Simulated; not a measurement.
Input file for the program:

Input:
```yaml
crystal:
  lattice:
    - [5.8366191927, 0.0, 0.0]
    - [0.0, 3.7522137302, 0.0]
    - [0.0, 0.0, 6.1640778888]
  atoms:
    - { symbol: Ge, position: [0.8135166811, 0.75, 0.5882599717] }
    - { symbol: Ge, position: [0.1864833189, 0.25, 0.4117400283] }
    - { symbol: Ge, position: [0.6864833189, 0.25, 0.0882599717] }
    - { symbol: Ge, position: [0.3135166811, 0.75, 0.9117400283] }
    - { symbol: Pt, position: [0.0016259581, 0.75, 0.1924680717] }
    - { symbol: Pt, position: [0.9983740419, 0.25, 0.8075319283] }
    - { symbol: Pt, position: [0.4983740419, 0.25, 0.6924680717] }
    - { symbol: Pt, position: [0.5016259581, 0.75, 0.3075319283] }
kpoints:
  mp_grid: { grid: [7, 11, 7] }
  band_path:
    path:
      - [[0.0, 0.0, 0.0], [0.5, 0.0, 0.0], [0.5, 0.5, 0.0], [0.0, 0.5, 0.0], [0.0, 0.0, 0.0], [0.0, 0.0, 0.5], [0.5, 0.0, 0.5], [0.5, 0.5, 0.5], [0.0, 0.5, 0.5], [0.0, 0.0, 0.5]]  # Γ-X-S-Y-Γ-Z-U-R-T-Z
      - [[0.5, 0.0, 0.0], [0.5, 0.0, 0.5]]  # X-U
      - [[0.0, 0.5, 0.0], [0.0, 0.5, 0.5]]  # Y-T
      - [[0.5, 0.5, 0.0], [0.5, 0.5, 0.5]]  # S-R
    npoints: 9
basis: { xc_grid: 2 }
hamiltonian:
  xc: pbe
  pseudopotentials: { paw: { folder: ./paw }, kind: paw }
scf:
  n_extra_bands: 16
  convergence: { dr2_threshold: 0.0000000001 }
  occupations: { method: gaussian, width: 0.05 }
checkpoint: { write: metal.run }
output:
  forces: true
  stress: true
  eigenvalues: true
  cutoff_correction: 700 eV
  dos:
    e_range: [-15.0, 12.0]
    de: 0.05
    nscf_kmesh: { grid: [11, 17, 10] }
    projected: { site_lists: { cell: [Ge, Pt] } }
```

Output (shortened):

```
Pseudopotential: Ge, paw, valence charge 14
Pseudopotential: Pt, paw, valence charge 18
Functional definition: PBE
Crystal: 8 atoms, lattice volume = 134.995 Å³
Basis set: ecut = 420 eV, 2619 PW (Γ), exchange–correlation on 80×54×90 points (8 copies of the dense FFT grid, shifted against one another)
Bands: 80, of which v1, the nominal top of the filled ones, is band 64 counted from 1 (63 counted from 0)
Symmetry: 8 space group operations
Space group: Pnma (ITA 62), of the structure as read, at distance tolerance 5.1e-5 Å
k-points: 96 of 539
SCF iter   1: F=—  HF=-67286.374606 eV  |F-HF|=—  |Δ(HF+E_count)|=         —  Δρ=1.01e-1  dr2=1.84e1  ethr=3.10e-3  ⟨swp⟩=5.6  Hψ=25410  notcnv=0  defer=73
preconditioner: auto → Kerker (q_TF=auto, 2.704 Å⁻¹)
SCF iter   2: F=—  HF=-67283.545429 eV  |F-HF|=—  |Δ(HF+E_count)|=    2.83e0  Δρ=5.17e-2  dr2=5.05e0  ethr=3.10e-3  ⟨swp⟩=2.0  Hψ=11256  notcnv=0  defer=825
preconditioner: auto → Resta (q_TF=auto, 2.704 Å⁻¹)
SCF iter   3: F=—  HF=-67282.543751 eV  |F-HF|=—  |Δ(HF+E_count)|=    1.00e0  Δρ=7.31e-3  dr2=7.66e-2  ethr=3.10e-3  ⟨swp⟩=2.0  Hψ=9849  notcnv=0  defer=825
SCF iter   4: F=—  HF=-67282.533584 eV  |F-HF|=—  |Δ(HF+E_count)|=   1.02e-2  Δρ=2.31e-3  dr2=4.39e-3  ethr=5.98e-5  ⟨swp⟩=2.0  Hψ=14095  notcnv=0  defer=881
SCF iter   5: F=—  HF=-67282.524809 eV  |F-HF|=—  |Δ(HF+E_count)|=   8.78e-3  Δρ=6.66e-4  dr2=4.41e-4  ethr=3.43e-6  ⟨swp⟩=2.0  Hψ=11373  notcnv=0  defer=881
SCF iter   6: F=—  HF=-67282.524934 eV  |F-HF|=—  |Δ(HF+E_count)|=   1.25e-4  Δρ=1.46e-4  dr2=2.67e-5  ethr=3.44e-7  ⟨swp⟩=2.0  Hψ=9485  notcnv=0  defer=881
SCF iter   7: F=—  HF=-67282.524851 eV  |F-HF|=—  |Δ(HF+E_count)|=   8.34e-5  Δρ=2.11e-5  dr2=4.51e-7  ethr=2.09e-8  ⟨swp⟩=2.0  Hψ=11415  notcnv=0  defer=881
SCF iter   8: F=—  HF=-67282.524855 eV  |F-HF|=—  |Δ(HF+E_count)|=   4.35e-6  Δρ=4.48e-6  dr2=3.51e-8  ethr=3.52e-10  ⟨swp⟩=2.0  Hψ=9488  notcnv=0  defer=881
SCF iter  10: F=-67282.524855 eV  HF=-67282.524855 eV  |F-HF|=2.91e-11  |Δ(HF+E_count)|=  4.07e-10  Δρ=1.89e-7  dr2=5.65e-11  ethr=1.00e-12  ⟨swp⟩=9.8  Hψ=34850  notcnv=0
SCF 1 converged in 10 iterations: F = -67282.524855 eV  dr2 = 5.65e-11
NSCF: frozen V_eff on 112 k-points
NSCF: frozen V_eff on 324 k-points
SCF converged after 10 iterations
Free energy (F): -67282.524855 eV
Harris-Foulkes:  -67282.524855 eV  (|F-HF|=2.91e-11)
Internal energy: -67282.520759 eV  (E = F + TS)
E sigma→0 (E₀):  -67282.522807 eV
Entropy (-TS):   -0.004096 eV (-0.512 meV/atom)
Estimated correction to a cutoff of 700 eV: -0.014310 eV
Fermi energy:    16.923844 eV
--- Per-component energies (eV) ---
  E_band       = -1174.223251
  E_kinetic    = 2760.852606
  E_local      = -14360.826685  (includes V_loc(G=0)·N_el)
  E_nonlocal   = 1685.941539
  E_hartree    = 6263.974558
  E_xc         = -1217.598657
  E_vxc        = -1348.423162  (∫ρ·V_xc dr)
  E_paw        = -45991.122745  (= ΣΔE_a)
  E_vpaw       = -2439.721323  (= ΣTr[D̂ρ^β])
  E_aug_tail   = 0.004675  (compensation charges beyond the density's cutoff)
  E_ewald      = -16423.746050
  E_smearing   = -0.004096  (= −TS)
  E_closure    =  0.000000  (closes the sum)
  Σ components = -67282.524855   (vs F -67282.524855, Δ=0.00e0)
  [band-id]    e_kinetic+e_local+e_nonlocal+2·e_hartree+e_vxc+e_vpaw+e_augmentation_tail = -1174.223232   (vs E_band -1174.223251, Δ=1.88e-5)
--- Forces (eV/Å), atoms counted from 1 ---
  atom   1  Ge    -0.00004085     0.00000000     0.00003777
  atom   2  Ge     0.00004085     0.00000000    -0.00003777
  atom   3  Ge     0.00004085     0.00000000     0.00003777
  atom   4  Ge    -0.00004085     0.00000000    -0.00003777
  atom   5  Pt    -0.00029505     0.00000000     0.00007025
  atom   6  Pt     0.00029505     0.00000000    -0.00007025
  atom   7  Pt     0.00029505     0.00000000     0.00007025
  atom   8  Pt    -0.00029505     0.00000000    -0.00007025
  max |Σ_I F_I| component: 1.99e-17 eV/Å
--- Stress (GPa, compression-positive) ---
        0.003041       0.000000       0.000000
        0.000000      -0.002249       0.000000
        0.000000       0.000000       0.000993
  P = ⅓ Tr σ = 0.0006 GPa (0.006 kbar)
--- Band table (eV; the first three rows and the last of 96) ---
  k-point 0: bands = ["-82.1161", "-82.1131", "-82.1128", "-82.1098", "-36.3634", "-36.3509", "-36.3451", "-36.3102", "-36.2969", "-36.2818", "-36.2760", "-36.2725", "-36.2506", "-36.2413", "-36.2288", "-36.2272", "-8.2167", "-8.2100", "-8.2093", "-8.2070", …
  k-point 1: bands = ["-82.1160", "-82.1137", "-82.1122", "-82.1099", "-36.3630", "-36.3527", "-36.3424", "-36.3131", "-36.2945", "-36.2814", "-36.2766", "-36.2731", "-36.2500", "-36.2417", "-36.2288", "-36.2273", "-8.2163", "-8.2098", "-8.2096", "-8.2071", …
  k-point 2: bands = ["-82.1158", "-82.1143", "-82.1116", "-82.1101", "-36.3619", "-36.3555", "-36.3375", "-36.3188", "-36.2900", "-36.2803", "-36.2786", "-36.2746", "-36.2484", "-36.2428", "-36.2286", "-36.2276", "-8.2151", "-8.2104", "-8.2091", "-8.2072", …
  k-point 95: bands = ["-82.1133", "-82.1133", "-82.1125", "-82.1124", "-36.3422", "-36.3415", "-36.3352", "-36.3344", "-36.2844", "-36.2842", "-36.2709", "-36.2704", "-36.2534", "-36.2532", "-36.2481", "-36.2480", "-8.2076", "-8.2074", "-8.2037", "-8.2035", …
```

Cost: about 6 core-minutes (a rough figure) on shared cores.

The cell was relaxed with PBE under the symmetry of its start. No spin polarisation was allowed. Scalar-relativistic: spin–orbit coupling is off unless named, which matters more the heavier the elements.

Potentials: the earlier of the program's two PAW sets.

The program is a plane-wave DFT code.
